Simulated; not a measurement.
# Cs started on an I site in cubic perovskite CsSnI3, 40 atoms, charge 0

All numbers come from an electronic-structure code (PAW, plane waves, no spin–orbit coupling) at the single k point (¼, ¼, ¼) without its symmetry partners. The atoms were relaxed with PBEsol in a fixed cell; other functionals are single points on those atoms unless said otherwise. The valence top and gap of the host come from its small cell on a dense mesh, with the band extrema sought between the mesh points, lined up by the mean potential, PBEsol gap 0.15 eV, r²SCAN gap 0.31 eV.

Relaxed structure:

```
Cs Sn I
1.0
    12.31446    0.00000    0.00000
     0.00000   12.31446    0.00000
     0.00000    0.00000   12.31446
Cs Sn I
9 8 23
Direct
  0.02128 0.03625 0.99772
  0.96340 0.98545 0.50286
  0.01098 0.52145 0.95440
  0.98746 0.47519 0.49156
  0.48790 0.06993 0.00400
  0.56054 0.91596 0.49919
  0.48967 0.50372 0.01461
  0.52198 0.49918 0.49477
  0.35082 0.14040 0.50155
  0.23180 0.27102 0.25221
  0.23384 0.28016 0.74520
  0.25246 0.76338 0.24939
  0.25179 0.77081 0.74935
  0.74189 0.24013 0.25431
  0.73768 0.24466 0.75162
  0.75677 0.73828 0.24630
  0.75247 0.74217 0.75562
  0.22375 0.29118 0.00056
  0.25987 0.72185 0.00061
  0.25339 0.83161 0.50062
  0.76133 0.25050 0.00234
  0.69617 0.21321 0.50306
  0.74416 0.70893 0.00048
  0.78417 0.72883 0.50088
  0.98685 0.22617 0.29777
  0.98603 0.22779 0.72436
  0.00441 0.77526 0.24007
  0.00172 0.78996 0.76832
  0.48689 0.27760 0.24552
  0.48703 0.29208 0.76284
  0.50549 0.72501 0.26372
  0.50323 0.71804 0.73301
  0.25978 0.01775 0.21928
  0.26890 0.02036 0.78568
  0.23602 0.51810 0.30020
  0.21662 0.52456 0.69935
  0.72901 0.98747 0.24005
  0.72049 0.99086 0.76103
  0.76112 0.48706 0.26626
  0.77258 0.49066 0.73144
```

Chemical potentials μ are those of reference phases of the elements at zero temperature by the same functional (the usual solids, diamond for C, grey Sn, and the molecules H2, N2, O2, F2, Cl2, Br2 and S8).

```
functional  E(defect) − E(host) − Σ nμ + q·E_VBM (eV)  monopole (eV)  alignment (eV)  formation energy at E_F = VBM (eV)  moment (μB)             wall time, shared host
    PBEsol                                       1.19           0.00            0.00                                1.19          0.0  28 s on NVIDIA GB200 (relaxation)
```

**Question.** Estimate the formation energy and moment that r²SCAN gives on these atoms.

**Answer.** 1.55 eV at E_F = VBM, moment 0.0 μB.

r²SCAN one-electron levels near the gap (the ten most localised at most), from the host's valence top:

```tsv
level (eV)	spin	filling	atoms sharing it	element of the atom with most weight
0.56	up	1.00	5.2	Sn
0.56	down	1.00	5.2	Sn
```

All elements are taken at their own reference at once; growth conditions shift these energies, within the limits that competing phases set.

The ideal cubic host may itself distort, and that gain is in these energies.

One k point and a cell of this size can leave errors of several tenths of an eV in such numbers.
